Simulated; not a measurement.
## AcLa

Level of theory: DFT, PBEsol, scalar-relativistic, no spin polarisation; plane waves to 600 eV with PAW datasets, Γ-centred 10×10×6 mesh, 0.05 eV Gaussian smearing. The datasets are the program's generated set soft_2.

```
CELL_PARAMETERS angstrom
3.86218 0.00000 0.00000
-1.93109 3.34475 0.00000
0.00000 0.00000 6.19604
ATOMIC_POSITIONS crystal
Ac 0.00000 0.00000 0.50000
La 0.66667 0.33333 0.00000
```

The chain of runs began from a structure of the Materials Project database, expanded in volume; all values here are this work's own. Such entries can be computed or ordered models and not known phases.

The pressure at this geometry is -1.1 GPa.

Problem. Which orbitals carry the states at the Fermi level, and how many states are there?

Solution. Within 0.1 eV of it: La 5d 44 %, Ac 6d 37 % (shares among the projected shells; no valence p shell of La is among them; no valence p shell of Ac is among them). The density of states at the Fermi level is about 3.8 states/eV per cell, averaged over 0.3 eV.

Density of states (tetrahedra, averaged over 0.4 eV; states/eV per cell of 2 atoms; energy in eV from the Fermi level):

```json
{"E (eV)": "-3.65", "DOS": "0.1"}
{"E (eV)": "-3.25", "DOS": "0.2"}
{"E (eV)": "-2.85", "DOS": "0.3"}
{"E (eV)": "-2.45", "DOS": "0.4"}
{"E (eV)": "-2.05", "DOS": "1.0"}
{"E (eV)": "-1.65", "DOS": "2.3"}
{"E (eV)": "-1.25", "DOS": "3.4"}
{"E (eV)": "-0.85", "DOS": "2.4"}
{"E (eV)": "-0.45", "DOS": "3.0"}
{"E (eV)": "-0.05", "DOS": "3.6"}
{"E (eV)": "0.35", "DOS": "2.6"}
{"E (eV)": "0.75", "DOS": "4.3"}
{"E (eV)": "1.15", "DOS": "4.8"}
{"E (eV)": "1.55", "DOS": "14.9"}
{"E (eV)": "1.95", "DOS": "20.4"}
{"E (eV)": "2.35", "DOS": "6.1"}
{"E (eV)": "2.75", "DOS": "1.6"}
{"E (eV)": "3.15", "DOS": "2.3"}
```

For elements this heavy, spin–orbit coupling would shift levels and gaps; it isn't included here.

Timing: the PBEsol single point behind this (2 atoms in its input) needed 46 s of wall time on 4 threads (processor not recorded). The command was `dft run input.yaml --threads 4 --pin off --max-ram 4096MiB --backend cpu --events-out ev --progress --plain --runs-dir out`. The program was a development build.
